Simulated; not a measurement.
SmZnSi:
```yaml
crystal:
  lattice:
    - [4.16496, 0.00000, 0.00000]
    - [-2.08248, 3.60696, 0.00000]
    - [0.00000, 0.00000, 4.34453]
  atoms:
    - { symbol: Sm, position: [0.00000, 0.00000, 0.00000] }
    - { symbol: Zn, position: [0.33333, 0.66667, 0.50000] }
    - { symbol: Si, position: [0.66667, 0.33333, 0.50000] }
```

Relaxed with r²SCAN. The run started spin-polarised and ended ferromagnetic, with 6.02 μB per cell. Special points in fractions of this cell's reciprocal vectors: Γ (0.000, 0.000, 0.000); M (0.500, 0.000, 0.000); K (0.333, 0.333, 0.000); A (0.000, 0.000, 0.500); L (0.500, 0.000, 0.500); H (0.333, 0.333, 0.500).

Problem. List the band energies nearest the Fermi level at these points for DFT-r²SCAN with PAW potentials.

Solution. In eV from the Fermi level; about four levels below and three above (degenerate sets whole), none deeper than 8.9 eV; points with the same levels are listed once.

| k | below | above |
|---|---|---|
| Γ ↑ | -0.65 -0.65 -0.29 -0.22 | 0.76 2.18 3.58 3.58 |
| M ↑ | -0.72 -0.61 -0.50 -0.01 | 0.52 2.92 3.24 |
| K ↑ | -1.34 -0.98 -0.73 -0.12 | 0.01 0.36 0.54 |
| A ↑ | -1.26 -0.92 -0.92 -0.21 | 0.39 0.82 0.82 |
| L ↑ | -1.34 -1.18 -0.64 -0.63 | 0.01 0.46 2.79 |
| H ↑ | -1.36 -0.90 -0.64 -0.62 | 0.00 0.49 3.72 |
| Γ ↓ | -7.39 -0.59 -0.41 -0.41 | 0.53 1.94 3.53 3.53 |
| M ↓ | -6.77 -5.52 -1.21 -0.83 | 0.11 2.73 3.59 |
| K ↓ | -6.35 -5.04 -3.76 -0.35 | 1.02 2.94 2.97 |
| A ↓ | -7.49 -7.49 -7.11 -3.84 | 0.38 0.38 1.96 1.96 |
| L ↓ | -6.76 -4.75 -2.00 -1.56 | 0.07 2.53 3.49 |
| H ↓ | -6.52 -5.36 -2.45 -1.31 | 0.47 3.31 3.89 |

Space group P-6m2. The first step of the workflow began from a Materials Project structure, measured or hypothetical; the Crystallography Open Database copy checked does not list it. With Zn and Si taken as one species the cell has the higher symmetry P6/mmm, so it may be an ordered model of a mixed-site phase. Its standing as an ambient phase is unchecked. The r²SCAN relaxation kept the symmetry of its start; whether a distortion lowers the energy is not shown. Spin order of the final state: ferromagnetic, the only order run, not a proven ground state. The cell computed holds one magnetic atom, so no antiferromagnetic order was within reach. Caveat: open 4f shells can settle in a state that is not the lowest. Here the electron density lacks the mirror plane normal to c that the atoms have, so the levels are those of a broken-symmetry state. Other orbital occupations within this spin state were not tried. No Hubbard U is applied. Spin–orbit coupling is left out wherever it is not named.

Potentials: the later of the program's two PAW sets.
